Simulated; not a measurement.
# Polymorphs of TaBiO

Level of theory: DFT PBE, scalar-relativistic, plane waves, PAW. Settings: cutoff 420 eV, Γ-centred meshes spaced at most about 0.3 Å⁻¹, and about 0.25 Å⁻¹ or finer for metals (2π included), Gaussian smearing. Spin is collinear in cells that carry moments; the others ran without spin or lost their moments.

The zero of energy is the elements' standard structures at the same level (O₂ as a molecule); no fitted shifts are applied.

All energies are static (0 K, no zero-point motion). The comparison covers the computed candidates alone. Weakly bound directions are ill-defined at this level, which has no dispersion term (P4/nmm at 20.2 Å³/atom, P3m1), and this can change margins and order among such cells. These runs have no spin–orbit coupling, which can matter for Bi and Ta. The magnetic state reached may not be the lowest.

Invented guesses were relaxed alike, and ends that match in structure, energy and magnetic state were merged. ΔE counts from the first row. Coordination counts O atoms around Bi and Ta (those within 1.25 times the shortest such distance or 1.15 times the sum of covalent radii, 1.27 where that leaves under three; a plus sign parts nearer from farther groups; the shortest distance is added where it exceeds 1.18 times the sum of covalent radii). The ends were matched against large subsets of the Crystallography Open Database and the Materials Project, so a missing match doesn't prove that a structure is unreported.

```csv
#,reached from,type and space group,atoms,Å³/atom,coordination,ΔE (meV/atom),gap on mesh (eV),moments,in databases
1,a cell proposed by chemical analogy,P4/nmm (No. 129),6,20.2,"Ta 4, Bi 4 from 3.6 Å",0,0.00,"parallel, 0.2 μB",no match
2,TiSeS type (P3m1),P3m1 (No. 156),3,20.5,"Ta 3, Bi 6 from 3.9 Å",56,0.00,none,no match
3,a cell proposed by chemical analogy,P2_1/c (No. 14),12,20.0,"Ta 3, Bi 6 from 3.4 Å",68,0.00,none,no match
4,a cell proposed by chemical analogy,Pnma (No. 62),12,19.3,"Ta 3, Bi 6 from 3.3 Å",85,0.00,none,no match
5,TaMoN type (P4/nmm),P4/nmm (No. 129),6,18.2,"Ta 5, Bi 1 from 3.2 Å",160,0.00,none,no match
6,random cell,P4/mmm (No. 123),3,18.9,"Ta 4, Bi 2 from 3.1 Å",482,0.00,none,no match
7,BiOF type (P4/nmm),P4/nmm (No. 129),6,20.5,"Ta 2+8 from 4.2 Å, Bi 4",1178,0.00,none,no match
8,EuNiP type (P-6m2),P-6m2 (No. 187),3,19.6,"Ta 6 from 3.1 Å, Bi 6 from 3.1 Å",1797,0.00,none,no match
9,random cell,P-6m2 (No. 187),3,24.2,"Ta 6 from 3.7 Å, Bi 3",1989,0.00,"parallel, 0.7 μB",no match
```

The lowest: Space group P4/nmm (No. 129), tetragonal, a = 3.512 Å, c = 9.813 Å. Around Ta lie 4 O at 2.13 Å, 4 Bi at 3.13 Å and 8 Ta at 3.46–3.51 Å; Bi has 4 Ta at 3.13 Å, 4 Bi at 3.51 Å and 4 O at 3.57 Å; O has 4 Ta at 2.13 Å, 4 O at 2.48 Å, 4 O at 3.51 Å and 4 Bi at 3.57 Å. Its energy over the elements is −0.94 eV/atom. A negative formation energy is needed for stability but isn't enough: competing phases decide. An observed structure of this formula, if there is one, may be missing.

```cif
data_structure
_symmetry_space_group_name_H-M 'P 1'
_symmetry_Int_Tables_number 1
_cell_length_a 3.5125
_cell_length_b 3.5125
_cell_length_c 9.8125
_cell_angle_alpha 90.000
_cell_angle_beta 90.000
_cell_angle_gamma 90.000
_cell_volume 121.06
loop_
_atom_site_label
_atom_site_type_symbol
_atom_site_fract_x
_atom_site_fract_y
_atom_site_fract_z
_atom_site_occupancy
Ta1 Ta 0.00000 0.50000 0.87696 1
Ta2 Ta 0.50000 0.00000 0.12304 1
Bi1 Bi 0.50000 0.00000 0.68287 1
Bi2 Bi 0.00000 0.50000 0.31713 1
O1 O 0.50000 0.50000 0.00000 1
O2 O 0.00000 0.00000 0.00000 1
```

The second: Space group P3m1 (No. 156), trigonal, a = 3.203 Å, c = 6.932 Å. Ta has 3 O at 2.12 Å, 3 Bi at 3.06 Å and 6 Ta at 3.20 Å; Bi is surrounded by 3 Ta at 3.06 Å and 6 Bi at 3.20 Å; O has 3 Ta at 2.12 Å. Counting O atoms around Bi and Ta, the first has Ta 4, Bi 4 from 3.6 Å and the second has Ta 3, Bi 6 from 3.9 Å. Cells relaxed within their symmetry can be saddle points. Some candidate types were left out of the draw beforehand, so a known form may be missing.
